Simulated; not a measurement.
Input:

Input:
```yaml
crystal:
  lattice:
    - [0.0, 2.9871352468, 2.9871352468]
    - [2.9871352468, 0.0, 2.9871352468]
    - [2.9871352468, 2.9871352468, 0.0]
  atoms:
    - { symbol: Pb, position: [0.0, 0.0, 0.0] }
    - { symbol: S, position: [0.5, 0.5, 0.5] }
kpoints:
  mp_grid: { grid: [8, 8, 8] }
  band_path:
    path:
      - [[0.0, 0.0, 0.0], [0.5, 0.0, 0.5], [0.625, 0.25, 0.625]]  # Γ-X-U
      - [[0.375, 0.375, 0.75], [0.0, 0.0, 0.0], [0.5, 0.5, 0.5], [0.5, 0.25, 0.75], [0.5, 0.0, 0.5]]  # K-Γ-L-W-X
      - [VBM, CBM]
    npoints: 18
hamiltonian:
  xc: r2scan
  pseudopotentials: { kind: paw }
scf:
  n_extra_bands: 8
  convergence: { dr2_threshold: 0.0000000001 }
  occupations: { method: fixed }
checkpoint: { write: static.run }
output:
  forces: true
  stress: true
  eigenvalues: true
  cutoff_correction: 700 eV
  dos:
    e_range: [-15.0, 12.0]
    de: 0.05
    nscf_kmesh: { grid: [12, 12, 12] }
    projected: { site_lists: { cell: [Pb, S] } }
```

Output (shortened):

```
Pseudopotential: Pb, paw, valence charge 14
Pseudopotential: S, paw, valence charge 6
Functional definition: r2SCAN
Crystal: 2 atoms, lattice volume = 53.308 Å³
Basis set: ecut = 500 eV, 1363 PW (Γ), exchange–correlation on 128×128×128 points (64 copies of the dense FFT grid, shifted against one another)
Bands: 18, of which v1, the nominal top of the filled ones, is band 10 counted from 1 (9 counted from 0)
Symmetry: 48 space group operations
Space group: Fm-3m (ITA 225), of the structure as read, at distance tolerance 3.8e-5 Å
k-points: 29 of 512
SCF iter   1: F=—  HF=-12827.997515 eV  |F-HF|=—  |Δ(HF+E_count)|=         —  Δρ=6.12e-3  dr2=1.40e-2  dr2_τ=3.01e-3  ethr=1.77e-3  ⟨swp⟩=5.0  Hψ=2373  notcnv=0  defer=160
preconditioner: auto → none
SCF iter   2: F=—  HF=-12828.002367 eV  |F-HF|=—  |Δ(HF+E_count)|=   4.85e-3  Δρ=2.07e-3  dr2=1.78e-3  dr2_τ=9.88e-5  ethr=6.98e-5  ⟨swp⟩=2.0  Hψ=1110  notcnv=0  defer=166
SCF iter   3: F=—  HF=-12828.002473 eV  |F-HF|=—  |Δ(HF+E_count)|=   1.06e-4  Δρ=7.24e-4  dr2=2.03e-4  dr2_τ=1.02e-5  ethr=8.92e-6  ⟨swp⟩=2.4  Hψ=594  notcnv=0  defer=167
SCF iter   4: F=—  HF=-12828.002475 eV  |F-HF|=—  |Δ(HF+E_count)|=   1.64e-6  Δρ=2.61e-4  dr2=6.15e-5  dr2_τ=5.34e-6  ethr=1.02e-6  ⟨swp⟩=3.0  Hψ=756  notcnv=0  defer=167
SCF iter   5: F=—  HF=-12828.002462 eV  |F-HF|=—  |Δ(HF+E_count)|=   1.28e-5  Δρ=5.74e-5  dr2=6.64e-7  dr2_τ=3.37e-8  ethr=3.08e-7  ⟨swp⟩=2.1  Hψ=537  notcnv=0  defer=138
SCF iter   6: F=—  HF=-12828.002463 eV  |F-HF|=—  |Δ(HF+E_count)|=   5.10e-7  Δρ=8.57e-6  dr2=7.43e-8  dr2_τ=3.17e-9  ethr=3.32e-9  ⟨swp⟩=2.0  Hψ=575  notcnv=0  defer=116
SCF iter   7: F=—  HF=-12828.002463 eV  |F-HF|=—  |Δ(HF+E_count)|=   1.07e-8  Δρ=6.36e-7  dr2=1.27e-10  dr2_τ=4.51e-12  ethr=3.71e-10  ⟨swp⟩=2.0  Hψ=563  notcnv=0  defer=116
SCF iter   8: F=-12828.002463 eV  HF=-12828.002463 eV  |F-HF|=0.00e0  |Δ(HF+E_count)|=  2.51e-10  Δρ=5.02e-8  dr2=1.02e-12  dr2_τ=7.16e-14  ethr=1.00e-12  ⟨swp⟩=11.5  Hψ=3310  notcnv=0
SCF 1 converged in 8 iterations: F = -12828.002463 eV  dr2 = 1.02e-12
NSCF: frozen V_eff on 16 k-points
NSCF: frozen V_eff on 16 k-points
NSCF: frozen V_eff on 16 k-points
NSCF: frozen V_eff on 12 k-points
NSCF: frozen V_eff on 4 k-points
NSCF: frozen V_eff on 3 k-points
NSCF: frozen V_eff on 3 k-points
NSCF: frozen V_eff on 3 k-points
NSCF: frozen V_eff on 3 k-points
NSCF: frozen V_eff on 129 k-points
NSCF: frozen V_eff on 72 k-points
SCF converged after 8 iterations
Free energy (F): -12828.002463 eV
Harris-Foulkes:  -12828.002463 eV  (|F-HF|=0.00e0)
Internal energy: -12828.002463 eV  (E = F + TS)
E sigma→0 (E₀):  -12828.002463 eV
Estimated correction to a cutoff of 700 eV: -0.001060 eV
Fermi energy:    7.978167 eV
--- Per-component energies (eV) ---
  E_band       = -72.039256
  E_kinetic    = 392.376912
  E_local      = -1238.845695  (includes V_loc(G=0)·N_el)
  E_nonlocal   = 379.073684
  E_hartree    = 481.873584
  E_xc         = -300.609920
  E_vxc        = -239.983866  (∫ρ·V_xc dr)
  E_paw        = -11040.204674  (= ΣΔE_a)
  E_vpaw       = -343.304833  (= ΣTr[D̂ρ^β])
  E_aug_tail   = 0.000020  (compensation charges beyond the density's cutoff)
  E_vtau       = 14.897316  (kinetic-family band-sum trace: ∫τ·v_τ [+ j·A + Jᵃ·Aᵃ] dr)
  E_ewald      = -1502.522109
  E_core_change = 0.855736  (= ΣΔE_core)
  E_smearing   =  0.000000  (= −TS)
  E_closure    =  0.000000  (closes the sum)
  Σ components = -12828.002463   (vs F -12828.002463, Δ=0.00e0)
  [band-id]    e_kinetic+e_local+e_nonlocal+2·e_hartree+e_vxc+e_vpaw+e_augmentation_tail+e_vtau = -72.039293   (vs E_band -72.039256, Δ=-3.76e-5)
--- Forces (eV/Å), atoms counted from 1 ---
  atom   1  Pb     0.00000000     0.00000000     0.00000000
  atom   2  S      0.00000000     0.00000000     0.00000000
  max |Σ_I F_I| component: 0.0 eV/Å
--- Stress (GPa, compression-positive) ---
        0.001915       0.000000       0.000000
        0.000000       0.001915       0.000000
        0.000000       0.000000       0.001915
  P = ⅓ Tr σ = 0.0019 GPa (0.019 kbar)
--- Band table (eV; the first three rows and the last of 29) ---
  k-point 0: bands = ["-9.4765", "-9.4765", "-9.4765", "-9.4550", "-9.4550", "-6.0255", "1.8595", "5.7662", "5.7662", "5.7662", "13.4838", "13.4838", "13.4838", "15.1468", "15.1468", "15.1468", "17.0818", "17.5345"]
  k-point 1: bands = ["-9.4758", "-9.4733", "-9.4733", "-9.4565", "-9.4565", "-5.8944", "1.3902", "5.8085", "5.8085", "6.1279", "12.2688", "12.7022", "12.7022", "15.0752", "15.5173", "15.5173", "18.2944", "18.5375"]
  k-point 2: bands = ["-9.4764", "-9.4764", "-9.4744", "-9.4492", "-9.4492", "-5.5328", "0.3980", "5.9273", "5.9273", "6.8316", "10.6193", "11.4809", "11.4809", "15.2569", "16.3787", "16.3787", "20.3300", "20.6140"]
  k-point 28: bands = ["-9.5643", "-9.4612", "-9.4612", "-9.4550", "-9.4209", "-4.3701", "-0.0713", "3.5548", "3.5548", "6.9235", "10.4691", "12.9877", "12.9877", "16.5550", "16.5550", "20.4739", "20.6059", "21.2844"]
```

Cost: roughly 22 core-seconds on shared cores.

Symmetry was held in the r²SCAN relaxation. Spin–orbit coupling is left out wherever it is not named.

Potentials: the later of the program's two PAW sets.

The program is a plane-wave DFT code.
